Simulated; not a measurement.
An input:

Input:
```yaml
crystal:
  lattice:
    - [2.8216023003, 0.0, 0.0]
    - [0.0, 2.8216023003, 0.0]
    - [0.0, 0.0, 4.0771996929]
  atoms:
    - { symbol: Ti, position: [0.5, 0.5, 0.5] }
    - { symbol: Al, position: [0.0, 0.0, 0.0] }
kpoints:
  mp_grid: { grid: [14, 14, 10] }
  band_path:
    path:
      - [[0.0, 0.0, 0.0], [0.0, 0.5, 0.0], [0.5, 0.5, 0.0], [0.0, 0.0, 0.0], [0.0, 0.0, 0.5], [0.0, 0.5, 0.5], [0.5, 0.5, 0.5], [0.0, 0.0, 0.5]]  # Γ-X-M-Γ-Z-R-A-Z
      - [[0.0, 0.5, 0.0], [0.0, 0.5, 0.5]]  # X-R
      - [[0.5, 0.5, 0.0], [0.5, 0.5, 0.5]]  # M-A
    npoints: 12
basis: { xc_grid: 2 }
hamiltonian:
  xc: pbe
  pseudopotentials: { paw: { folder: ./paw }, kind: paw }
scf:
  n_extra_bands: 8
  convergence: { dr2_threshold: 0.0000000001 }
  occupations: { method: gaussian, width: 0.1 }
checkpoint: { write: metal.run }
output:
  forces: true
  stress: true
  eigenvalues: true
  cutoff_correction: 700 eV
  dos:
    e_range: [-15.0, 12.0]
    de: 0.05
    nscf_kmesh: { grid: [22, 22, 15] }
    projected: { site_lists: { cell: [Al, Ti] } }
```

Q: How many symmetry operations and irreducible k-points will the run report?

A: 16 operations, 216 of 1960 k-points.

Q: With a cutoff of 420 eV, how many plane waves at Γ?

A: 649.

It took around 11 core-seconds (rough) on shared server cores.

Space group P4/mmm (L1₀ or tetragonal B2). The cell was relaxed with PBE under the symmetry of its start. The run is not spin-polarised.

Potentials: the earlier of the program's two PAW sets.

The program is a plane-wave DFT code.
